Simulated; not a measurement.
SmP:
```
SmP
1.0
    0.00000     2.87030     2.87030
    2.87030     0.00000     2.87030
    2.87030     2.87030     0.00000
Sm P
1 1
Direct
  0.00000   0.00000   0.00000
  0.50000   0.50000   0.50000
```
Starting moments (μB, in the order of the atoms Sm P): 5.4 -0.3.

Relaxed with PBEsol. Special points in fractions of this cell's reciprocal vectors: Γ (0.000, 0.000, 0.000); X (0.500, 0.000, 0.500); U (0.625, 0.250, 0.625); K (0.375, 0.375, 0.750); L (0.500, 0.500, 0.500); W (0.500, 0.250, 0.750).

Problem. List the band energies nearest the Fermi level at these points for plane-wave PAW PBEsol.

Solution. In eV from the Fermi level; about four levels below and three above (degenerate sets whole), none deeper than 8.9 eV; points with the same levels are listed once.

```csv
k,below,above
Γ ↑,-0.24 -0.24 -0.24 -0.10,1.84 1.84 1.84
X ↑,-0.35 -0.18 -0.18 -0.09,0.05 0.06 0.98 0.98
U ↑,-0.32 -0.15 -0.10 -0.09,0.05 0.18 2.28
L ↑,-0.24 -0.14 -0.07 -0.07,0.05 5.09 5.21 5.21
W ↑,-0.10 -0.10 -0.07 -0.05,0.05 3.79 3.79
Γ ↓,–,0.46 0.46 0.46
X ↓,-8.89 -1.14,0.03 0.03 0.42
U ↓,-8.50 -1.66 -1.14 -0.71,2.04 3.22 3.36
L ↓,-7.79 -3.34 -1.42 -1.42,2.88 3.37 3.39 3.39
W ↓,-8.47 -1.60 -1.05 -1.05,2.93 2.93 3.24
```

Space group Fm-3m (rock salt). The workflow started from an entry of the Crystallography Open Database (COD). Its standing as an ambient phase is unchecked. The cell was relaxed with PBEsol under the symmetry of its start; its stability against distortions is not shown here. The final state is ferromagnetic, the only order run, not a proven ground state. The cell computed holds one magnetic atom, so no antiferromagnetic order was within reach. Caveat: open 4f shells can settle in a state that is not the lowest. No Hubbard U is applied, and semilocal functionals such as PBEsol tend to put partly filled 4f bands at the Fermi level, where localised 4f electrons would not lie. Spin–orbit coupling is left out wherever it is not named.

Potentials: the later of the program's two PAW sets.
